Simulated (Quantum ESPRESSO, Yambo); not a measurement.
Quasiparticle gap of SiO₂

Space group Fd-3m, origin choice 1 (No. 227); a = b = c = 7.3987 Å, α = β = γ = 90.00°

```csv
atom,site,symmetry,x,y,z
O,16c,.-3m,0.1250,0.1250,0.1250
Si,8a,-43m,0.0000,0.0000,0.0000
```
(The calculation used a cell of 6 atoms; values per cell refer to that cell.)

The geometry is that of Materials Project entry mp-8352, symmetrised and not relaxed again.

Starting point: PBEsol (Quantum ESPRESSO, PseudoDojo norm-conserving, 84 Ry, no spin-orbit coupling). G0W0 in Yambo: 4×4×4 Γ-centred k mesh, 182 bands and a 8 Ry block in the screening, 182 bands in G with the Bruneval-Gonze terminator, plasmon pole fitted at 27.2 eV.

```yaml
PBEsol gap along the band path: 5.57 eV
PBEsol gap between the mesh's edge points (L → Γ): 5.57 eV
G0W0 gap between the same points: 8.46 eV
PBEsol smallest direct gap on the mesh (at Γ): 5.58 eV
G0W0 direct gap at that point: 8.48 eV
```

```tsv
k point	band	E PBEsol (eV)	E QP (eV)	shift (eV)	Z
Γ	VB	-0.01	-2.01	-2.01	0.82
Γ	CB	5.57	6.47	0.89	0.89
L	VB	0.00	-1.99	-1.99	0.82
L	CB	7.70	9.21	1.51	0.87
X	VB	-0.68	-2.77	-2.09	0.82
X	CB	8.41	9.62	1.22	0.88
W	VB	-0.81	-2.95	-2.14	0.82
W	CB	8.84	9.84	1.00	0.89
```

Energies count from the PBEsol valence-band maximum.

Nearest settings tried, and what they do to the gap: 113 bands in W, 113 bands in G: -15 meV; 7 Ry block (229 vectors against 283): -53 meV. Not varied: mesh. So the settings aren't converged at that level.

This is not the ordinary phase of the substance.
